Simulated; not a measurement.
NbN:
```
NbN
1.0
    2.96128     0.00000     0.00000
   -1.48064     2.56454     0.00000
    0.00000     0.00000     2.88241
Nb N
1 1
Cartesian
  1.48064   0.85485   1.44120
  0.00000   1.70970   0.00000
```

Relaxed with PBE. Special points in fractions of this cell's reciprocal vectors: Γ (0.000, 0.000, 0.000); M (0.500, 0.000, 0.000); K (0.333, 0.333, 0.000); A (0.000, 0.000, 0.500); L (0.500, 0.000, 0.500); H (0.333, 0.333, 0.500).

Problem. List the band energies nearest the Fermi level at these points for plane-wave PAW PBE.

Solution. In eV from the Fermi level; about four levels below and three above (degenerate sets whole), none deeper than 8.9 eV; … stands for higher levels left out; points with the same levels are listed once.

```tsv
k	below	above
Γ	-4.17 -4.17 -3.75 -2.32	3.19 3.19 …
M	-7.13 -4.64 -3.14 -2.68	2.42 3.45 4.23
K	-6.35 -5.00 -4.63	0.08 0.88 1.32
A	-3.41 -3.41 -0.23 -0.23	2.31 …
L	-6.52 -5.49 -5.22	0.16 3.88 4.22
H	-7.60 -5.86 -3.17 -0.22	3.70 4.24 5.83
```

Space group P-6m2. The workflow started from a Materials Project entry (that database holds measured and hypothetical structures alike); the Crystallography Open Database files this formula in space group No. 187, but the cells were not matched. It is not the phase usual at ambient conditions (space group No. 225). The cell was relaxed with PBE under the symmetry of its start; its stability against distortions is not shown here. No spin polarisation was allowed. Scalar-relativistic: spin–orbit coupling is off unless named, which matters more the heavier the elements.

Potentials: the later of the program's two PAW sets.
